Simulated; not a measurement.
Relaxed-ion elastic tensor of LiNbSe₂ in space group P6_3/mmc (No. 194; Se on 4f, Nb on 2b, Li on 2a) in GPa (Voigt order), DFT-PBE+D3(BJ) with PAW potentials; density 6.18 g/cm³, 17.31 Å³ per atom.

|  | 1 | 2 | 3 | 4 | 5 | 6 |
|---|---|---|---|---|---|---|
| 1 | 167 | 43.8 | 42.8 | 0.0 | 0.0 | 0.0 |
| 2 | 43.8 | 167 | 42.8 | 0.0 | 0.0 | 0.0 |
| 3 | 42.8 | 42.8 | 121 | 0.0 | 0.0 | 0.0 |
| 4 | 0.0 | 0.0 | 0.0 | 57.3 | 0.0 | 0.0 |
| 5 | 0.0 | 0.0 | 0.0 | 0.0 | 57.3 | 0.0 |
| 6 | 0.0 | 0.0 | 0.0 | 0.0 | 0.0 | 61.6 |

Task: Is the crystal mechanically stable?

Result: Yes: the smallest eigenvalue of C is 57.3 GPa.

Task: Work out the Voigt, Reuss and Hill averages.

Result: K_V = 79.3, K_R = 77.5, K_H = 78.4; G_V = 56.9, G_R = 56.0, G_H = 56.5 GPa.

Task: Give Young's modulus, Poisson's ratio, Pugh's ratio and the universal anisotropy index.

Result: E = 9KG/(3K + G) = 137 GPa; ν = 0.21; K/G = 1.39 (brittle by the Pugh limit of 1.75); A_U = 5G_V/G_R + K_V/K_R − 6 = 0.10.

Task: Estimate the sound speeds and the Debye temperature.

Result: v_l = √((K + 4G/3)/ρ) = 4990 m/s, v_t = √(G/ρ) = 3020 m/s, mean 3340 m/s; Θ = (h/k)(3n/4πV)^(1/3) v_m = 384 K.

Task: Solve the Christoffel equation for the three sound speeds along x, y, z.

Result: Eigenvalues of C_ijkl n_j n_l equal ρv². In km/s, slowest first: x 3.04, 3.16, 5.20; y 3.04, 3.16, 5.20; z 3.04, 3.04, 4.42.

Task: How much does each axis shrink under pressure?

Result: Linear compressibilities β_i = Σ_j S_ij (j = 1 to 3): x 3.6, y 3.6, z 5.8 per TPa.

A made-up cell: these elements were put on the sites of a structure type; the Crystallography Open Database copy checked does not list it. Whether it is the stable phase at ambient conditions was not checked. The cell was relaxed with PBE+D3(BJ) under the symmetry of its start; of distortions, only those at the zone centre were tested. No spin polarisation was allowed.

Potentials: the later of the program's two PAW sets.
